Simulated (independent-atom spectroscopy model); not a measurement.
Calculated: specular X-ray reflectivity by Parratt recursion with Névot-Croce roughness and Henke factors; no beam divergence or background; θ is the grazing angle of incidence, not 2θ. Photon energy 8047.8 eV (λ = 1.5406 Å).

**Question.** A film of In₂O₃ lies on SiO₂ (density 2.2 g/cm³, roughness 0.95 nm). What thickness, density and surface roughness give this curve?

(θ (°), log₁₀ R): (0.100, -0.02), (0.150, -0.04), (0.200, -0.05), (0.250, -0.10), (0.300, -0.17), (0.350, -0.36), (0.400, -0.80), (0.450, -1.72), (0.500, -2.04), (0.550, -1.75), (0.600, -1.83), (0.650, -2.17), (0.700, -2.79), (0.750, -3.31), (0.800, -2.94), (0.850, -2.81), (0.900, -2.92), (0.950, -3.23), (1.000, -3.78), (1.050, -4.19), (1.100, -3.91), (1.150, -3.77), (1.200, -3.84), (1.250, -4.10), (1.300, -4.54), (1.350, -4.98), (1.400, -4.88), (1.450, -4.73), (1.500, -4.76), (1.550, -4.95), (1.600, -5.30), (1.650, -5.72), (1.700, -5.83), (1.750, -5.73), (1.800, -5.73), (1.850, -5.87), (1.900, -6.14), (1.950, -6.50), (2.000, -6.74), (2.050, -6.76), (2.100, -6.76), (2.150, -6.87), (2.200, -7.08), (2.250, -7.38), (2.300, -7.66), (2.350, -7.80), (2.400, -7.85), (2.450, -7.95), (2.500, -8.12), (2.550, -8.38), (2.600, -8.65), (2.650, -8.86), (2.700, -8.99)

**Answer.** The curve was made with thickness 13.5 nm, density 6.31 g/cm³ and roughness 0.81 nm. In a fit the fringe spacing fixes the thickness, the fringe contrast, and the critical angle where the film's is the higher one, the density, and the decay at high angle the roughness. Three successive clear minima on this grid, from 1.05° to 1.7°, give λ/(2Δsin θ) ≈ 14 nm without a refraction correction.
